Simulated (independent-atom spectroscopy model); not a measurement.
Simulated: angle-resolved photoelectron peak ratio of a uniform film on a substrate, with effective attenuation lengths from TPP-2M inelastic mean free paths (nominal band gaps) corrected for elastic scattering by the single-scattering albedo, Dirac-Hartree-Slater cross sections, magic-angle geometry in the dipole approximation. Angles are from the surface normal. Film NbN (7.9 g/cm³) on SrTiO₃ (5.12 g/cm³), photon energy 9251.7 eV, peaks Nb 2p3/2 (film) and Ti 1s (substrate).

Attenuation lengths: 7.33 nm for the film peak in the film, 4.81 nm for the substrate peak in the film and 5.83 nm in the substrate.

Problem. The model is R = R∞·[1 − exp(−d/(L_f cos θ))]/exp(−d/(L_s cos θ)), with L_f and L_s the lengths of the film and substrate peaks in the film, and R∞ = 1.668 the ratio of the two bulk signals. How thick is the film?

| emission angle (°) | film/substrate ratio |
| --- | --- |
| 0 | 0.0887 |
| 10 | 0.0901 |
| 20 | 0.0947 |
| 30 | 0.103 |
| 40 | 0.118 |
| 45 | 0.128 |
| 50 | 0.142 |
| 55 | 0.161 |

Solution. d = 0.37 nm. At normal emission 1 − exp(−d/L_f) = 0.0492 and exp(−d/L_s) = 0.926, which gives R ≈ 0.0887.
